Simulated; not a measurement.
Geometry optimisation: input, command and trajectory.

```yaml
crystal:
  lattice:
    - [3.9222922582, 0.0, 0.0]
    - [-1.9611461291, 3.3968047367, 0.0]
    - [0.0, 0.0, 4.1395724581]
  atoms:
    - { symbol: Li, position: [0.0, 0.0, 0.5] }
    - { symbol: Li, position: [0.3333333333, 0.6666666667, 0.0] }
    - { symbol: Li, position: [0.6666666667, 0.3333333333, 0.0] }
    - { symbol: Rh, position: [0.0, 0.0, 0.0] }
basis:
  ecutwfc: 420
kpoints:
  mp_grid: { grid: [6, 6, 4] }
hamiltonian:
  xc: pbe
scf:
  occupations: { method: gaussian, width: 0.1 }
  lower_state_search: "off"
output:
  forces: true
  stress: true
  eigenvalues: true
relax:
  adjacent_minimum: "off"
  f_tol: 0.04
  max_steps: 70
  cell: { stress_tol: 0.4 }
```

```bash
dft run input.yaml --threads 1 --pin off --max-ram 2560MiB --backend cpu --events-out ev --progress --plain --runs-dir out
```

Theory: DFT PBE, scalar-relativistic, plane waves, PAW.

Of 8 frames 7 are shown, positions in Å and forces in eV/Å; the SCF threshold varies from step to step. Steps run on the plane waves of an earlier cell, with a Pulay correction in the pressure. The basis is chosen afresh for the last frame, the zero of the energies, and at times for earlier ones too; energy and pressure step there, also at an unchanged geometry. Here that happened at step 5 (-8 meV/atom, 0.9 GPa); the frames before carry an error of that size.

```xyz
4
Lattice="3.9223 0.0000 0.0000 -1.9611 3.3968 0.0000 0.0000 0.0000 4.1396" Properties=species:S:1:pos:R:3:forces:R:3 pbc="T T T" step=1 free_energy_over_end_meV_per_atom=325.22 pressure_GPa=20.87
Li    0.0000    0.0000    2.0698    0.0000    0.0000    0.0000
Li    0.0000    2.2645    0.0000    0.0000    0.0000    0.0000
Li    1.9611    1.1323    0.0000    0.0000    0.0000    0.0000
Rh    0.0000    0.0000    0.0000    0.0000    0.0000    0.0000
4
Lattice="4.1017 0.0000 0.0000 -2.0508 3.5521 0.0000 0.0000 0.0000 4.3414" Properties=species:S:1:pos:R:3:forces:R:3 pbc="T T T" step=2 free_energy_over_end_meV_per_atom=131.55 pressure_GPa=10.65
Li    0.0000    0.0000    2.1707    0.0000    0.0000    0.0000
Li    0.0000    2.3681    0.0000    0.0000    0.0000    0.0000
Li    2.0508    1.1840    0.0000    0.0000    0.0000    0.0000
Rh    0.0000    0.0000    0.0000    0.0000    0.0000    0.0000
4
Lattice="4.2528 0.0000 0.0000 -2.1264 3.6830 0.0000 0.0000 0.0000 4.5432" Properties=species:S:1:pos:R:3:forces:R:3 pbc="T T T" step=3 free_energy_over_end_meV_per_atom=39.67 pressure_GPa=4.52
Li    0.0000    0.0000    2.2716    0.0000    0.0000    0.0000
Li    0.0000    2.4553    0.0000    0.0000    0.0000    0.0000
Li    2.1264    1.2277    0.0000    0.0000    0.0000    0.0000
Rh    0.0000    0.0000    0.0000    0.0000    0.0000    0.0000
4
Lattice="4.3982 0.0000 0.0000 -2.1991 3.8090 0.0000 0.0000 0.0000 4.7502" Properties=species:S:1:pos:R:3:forces:R:3 pbc="T T T" step=4 free_energy_over_end_meV_per_atom=10.72 pressure_GPa=0.02
Li    0.0000    0.0000    2.3751    0.0000    0.0000    0.0000
Li    0.0000    2.5393    0.0000    0.0000    0.0000    0.0000
Li    2.1991    1.2697    0.0000    0.0000    0.0000    0.0000
Rh    0.0000    0.0000    0.0000    0.0000    0.0000    0.0000
4
Lattice="4.3982 0.0000 0.0000 -2.1991 3.8090 0.0000 0.0000 0.0000 4.7502" Properties=species:S:1:pos:R:3:forces:R:3 pbc="T T T" step=5 free_energy_over_end_meV_per_atom=2.40 pressure_GPa=0.89
Li    0.0000    0.0000    2.3751    0.0000    0.0000    0.0000
Li    0.0000    2.5393    0.0000    0.0000    0.0000    0.0000
Li    2.1991    1.2697    0.0000    0.0000    0.0000    0.0000
Rh    0.0000    0.0000    0.0000    0.0000    0.0000    0.0000
4
Lattice="4.4233 0.0000 0.0000 -2.2117 3.8307 0.0000 0.0000 0.0000 4.8092" Properties=species:S:1:pos:R:3:forces:R:3 pbc="T T T" step=6 free_energy_over_end_meV_per_atom=0.38 pressure_GPa=0.27
Li    0.0000    0.0000    2.4046    0.0000    0.0000    0.0000
Li    0.0000    2.5538    0.0000    0.0000    0.0000    0.0000
Li    2.2117    1.2769    0.0000    0.0000    0.0000    0.0000
Rh    0.0000    0.0000    0.0000    0.0000    0.0000    0.0000
4
Lattice="4.4250 0.0000 0.0000 -2.2125 3.8322 0.0000 0.0000 0.0000 4.8542" Properties=species:S:1:pos:R:3:forces:R:3 pbc="T T T" step=8 free_energy_over_end_meV_per_atom=0.00 pressure_GPa=0.03
Li    0.0000    0.0000    2.4271    0.0000    0.0000    0.0000
Li    0.0000    2.5548    0.0000    0.0000    0.0000    0.0000
Li    2.2125    1.2774    0.0000    0.0000    0.0000    0.0000
Rh    0.0000    0.0000    0.0000    0.0000    0.0000    0.0000
```

The start puts this composition into another compound's structure type, which needn't suit it. At the end the space group is P6/mmm (tolerance 0.05 Å).

The run took 14 s on 1 thread of Arm Neoverse V1, with other jobs on the host, peak memory 0.34 GiB.

The k mesh is coarse.